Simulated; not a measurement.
A distorted cell of SiO$_{2}$ (space group R32):

```xyz
9
Lattice="3.9621 2.2875 2.6065 -3.9621 2.2875 2.6065 0.0000 -4.5750 2.6065" Properties=species:S:1:pos:R:3 pbc="T T T"
Si     1.7065    -0.0153     3.9521
Si    -0.8696     1.4908     3.8885
Si    -0.8370    -1.4650     3.8885
O     -1.5133     0.0049     3.7298
O      0.7710    -1.3304     3.9997
O      0.7423     1.2907     3.9997
O      2.7251    -0.0422     5.1991
O      2.5565    -0.0443     2.5926
O     -1.3195    -2.1847     5.2408
```

Method: LDA (plane waves to 420 eV, PAW, scalar-relativistic). k mesh 7×7×7 (Γ-centred), Fermi-Dirac smearing 0.05 eV. Stress and pressure are positive under compression. SiO2 was relaxed with its symmetry unable to fall. This structure of SiO2 comes from the Materials Project and wasn't matched to a measured cell, so whether it has been observed is unchecked; the measured cells at hand, not all of them ambient phases, have space group No. 92 or 136 or 152 or 180.

Task: Predict the force on every atom, in eV/Å.

Result: 
```
atom      Fx      Fy      Fz
----  ------  ------  ------
Si1    0.074   0.029  -0.104
Si2    0.022  -0.112   0.041
Si3   -0.042   0.055   0.040
O4     0.217   0.001   0.275
O5    -0.111   0.042  -0.121
O6    -0.080   0.007  -0.131
O7    -0.159   0.108   0.019
O8     0.072   0.013   0.022
O9     0.008  -0.143  -0.042
```

Task: Give the stress tensor in GPa and the pressure.

Result: 
```
  -0.76     1.74    -0.86
   1.74    -0.92     0.07
  -0.86     0.07    -0.74
```
The pressure, a third of the trace, is -0.81 GPa.

(For displaced atoms, the force is minus the slope of the energy, and its curvature is a force constant, which sets phonon frequencies.)
